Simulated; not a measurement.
Cu$_{3}$Se$_{2}$ (P-42_1m) was relaxed and computed twice (plane waves, PAW), once with PBE and once with r²SCAN.

```tsv
	run 1	run 2
cell	a = b = 6.3874 Å, c = 4.3761 Å, α = β = γ = 90.00°	a = 6.3293 Å, b = 6.3293 Å, c = 4.3256 Å, α = 90.00°, β = 90.00°, γ = 90.00°
ΔH_f (eV/atom)	-0.13	-0.19
```

Which run used which functional?

Run 1 is PBE, run 2 is r²SCAN.

Standing as an ambient phase not checked: Cu3Se2, P-42_1m (Cu on 2a, Cu on 4e, Se on 4e). All cells were relaxed under the symmetry of their starts (and spin orders); stability against distortions was not tested throughout. Rows with no word on spin ran without spin polarisation. Spin–orbit coupling is left out wherever it is not named.

Potentials: the later of the program's two PAW sets.

The program is a plane-wave DFT code.

Formation energies count from the lowest solids of the elements computed at the same level, not from gases.
